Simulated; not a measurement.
B2Ir (MoSi2 or CaC2 type), relaxed with PBEsol (plane waves, PAW): a = b = 2.785 Å, c = 6.819 Å, α = β = γ = 90.00°.

```
Quantity              Result
--------------------  ------
ΔH_f (eV/atom)          0.26
B₀ by P(V) fit (GPa)     322
```

Task: The same phase is relaxed and computed with r²SCAN in the same code. What are the cell and these values now?

Result: a = b = 2.8141 Å, c = 6.7727 Å, α = β = γ = 90.00°.

* **ΔH_f (eV/atom)**: 0.37
* **B₀ by P(V) fit (GPa)**: 302 (rough: the fit spans volumes from 0.91 to 1.09 of equilibrium, and between 1.00 and 1.03 the r²SCAN cell changes shape abruptly, a growing and c shrinking)

Constructed cells (a structure type filled with these elements, in neither database checked): B2Ir, MoSi2 or CaC2 type. All cells were relaxed under the symmetry of their starts (and spin orders); stability against distortions was not tested throughout. Named crystals with no word on spin ran without spin polarisation. Scalar-relativistic: spin–orbit coupling is off unless named, which matters more the heavier the elements.

Potentials: the earlier of the program's two PAW sets. The files were generated under PBE; for other functionals the program regenerates the frozen cores, and for LDA and PBEsol the local potential too.

The program is a plane-wave DFT code.

Formation energies count from the lowest solids of the elements computed at the same level, not from gases.
